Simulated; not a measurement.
Relaxing InGaBi₂

All numbers below come from an electronic-structure code, DFT LDA, scalar-relativistic, plane waves, PAW. Settings: 420 eV cutoff, 10×10×8 k-mesh, Gaussian smearing of 0.10 eV, no spin polarisation.

What was changed in AlGaN2: Al → In, N → Bi on all its sites, cell and atoms relaxed.

Spin–orbit coupling is left out, which can shift energies with elements as heavy as these.

Command:

```bash
dft run input.yaml --threads 1 --pin off --max-ram 2560MiB --backend cpu --events-out ev --progress --plain --runs-dir out
```

Input:

```yaml
crystal:
  lattice:
    - [4.5588611286, 0.0, 0.0]
    - [0.0, 4.5588611286, 0.0]
    - [0.0, 0.0, 6.4148113417]
  atoms:
    - { symbol: In, position: [0.5, 0.5, 0.5] }
    - { symbol: Ga, position: [0.0, 0.0, 0.0] }
    - { symbol: Bi, position: [0.5, 0.0, 0.7666744119] }
    - { symbol: Bi, position: [0.0, 0.5, 0.2333255881] }
basis:
  ecutwfc: 420
kpoints:
  mp_grid: { grid: [10, 10, 8] }
hamiltonian:
  xc: lda
scf:
  occupations: { method: gaussian, width: 0.1 }
output:
  forces: true
  stress: true
  eigenvalues: true
relax:
  adjacent_minimum: "off"
  f_tol: 0.01
  max_steps: 60
  cell: { stress_tol: 0.1 }
```

F is the free energy. Steps run on the plane waves of an earlier cell, but the last one, and at times one on the way, on a freshly chosen basis, so a repeated geometry can differ a little in energy.

Steps:

```
step F − F(1) (eV) largest force component (eV/Å) V (Å³/atom) P (GPa)
   1         0.0000                           0.001       33.330     0.37
   2        -0.0013                           0.011       33.786    -0.20
   3        -0.0019                           0.007       33.638    -0.02
   4        -0.0020                           0.007       33.638    -0.02
```

Relaxed structure:

```yaml
crystal:
  lattice:
    - [4.56014, 0.00000, 0.00000]
    - [0.00000, 4.56014, 0.00000]
    - [0.00000, 0.00000, 6.47053]
  atoms:
    - { symbol: In, position: [0.50000, 0.50000, 0.50000] }
    - { symbol: Ga, position: [0.00000, 0.00000, 0.00000] }
    - { symbol: Bi, position: [0.50000, 0.00000, 0.76636] }
    - { symbol: Bi, position: [0.00000, 0.50000, 0.23364] }
```

The structure is tetragonal, space group P-4m2 (No. 115). The conventional cell has a = 4.560 Å, b = 4.560 Å, c = 6.471 Å, α = 90.00°, β = 90.00°, γ = 90.00°. In (site symmetry -4m2) is surrounded by 4 Bi at 2.86 Å. Ga (site symmetry -4m2) is surrounded by 4 Bi at 2.74 Å. Bi (site symmetry 2mm) is surrounded by 2 Ga at 2.74 Å and 2 In at 2.86 Å.

The run converged. It took 3.4 min on 1 thread of Arm Neoverse V1, with other jobs on the host, peak memory 0.62 GiB.